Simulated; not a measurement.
AlRu:
```cif
data_Al4Ru4
_chemical_formula_sum 'Al4 Ru4'
_space_group_name_H-M_alt 'Cmcm'
_space_group_IT_number 63
_space_group_name_Hall '-C 2c 2'
_cell_length_a 2.94810
_cell_length_b 9.08506
_cell_length_c 4.08875
_cell_angle_alpha 90.000
_cell_angle_beta 90.000
_cell_angle_gamma 90.000
loop_
_space_group_symop_operation_xyz
  'x, y, z'
  '-x, -y, -z'
  '-x, -y, z+1/2'
  'x, y, -z+1/2'
  'x, -y, -z'
  '-x, y, z'
  '-x, y, -z+1/2'
  'x, -y, z+1/2'
  'x+1/2, y+1/2, z'
  '-x+1/2, -y+1/2, -z'
  '-x+1/2, -y+1/2, z+1/2'
  'x+1/2, y+1/2, -z+1/2'
  'x+1/2, -y+1/2, -z'
  '-x+1/2, y+1/2, z'
  '-x+1/2, y+1/2, -z+1/2'
  'x+1/2, -y+1/2, z+1/2'
loop_
_atom_site_label
_atom_site_type_symbol
_atom_site_symmetry_multiplicity
_atom_site_Wyckoff_symbol
_atom_site_fract_x
_atom_site_fract_y
_atom_site_fract_z
_atom_site_occupancy
Al1 Al 4 c 0.00000 0.40710 0.25000 1
Ru1 Ru 4 c 0.00000 0.13667 0.25000 1
```
(The calculation used a cell of 4 atoms; values per cell refer to that cell.)

Relaxed with PBEsol.

Problem. Decompose the optical modes at the zone centre into irreducible representations, and say which are infrared and Raman allowed.

Solution. Point group mmm: Γ_opt = 2Ag + 2B1g + B1u + B2u + 2B3g + B3u. Infrared: B1u, B2u, B3u. Raman: Ag, B1g, B3g.

Problem. Assign frequencies (DFPT, DFT-PBEsol with PAW potentials).

Solution. B1g 120, Ag 151, B3g 166, B1g 248, B3u 281, B1u 331, B2u 368, B3g 410, Ag 412 cm⁻¹.

Subscripts of B labels follow the axes of the standard setting.

The start of the workflow was typed in or built on a structure type; neither database checked (COD, Materials Project) lists it. COD files the formula under space group No. 221. Its standing as an ambient phase is unchecked. The cell was relaxed with PBEsol under the symmetry of its start; its stability against distortions is not shown here. The run is not spin-polarised. As this level gives no gap, phonon frequencies hold no LO–TO term and depend on the k-mesh and smearing (Fermi–Dirac, 0.1 eV here).

Potentials: the earlier of the program's two PAW sets. The files were generated under PBE; for other functionals the program regenerates the frozen cores, and for LDA and PBEsol the local potential too.
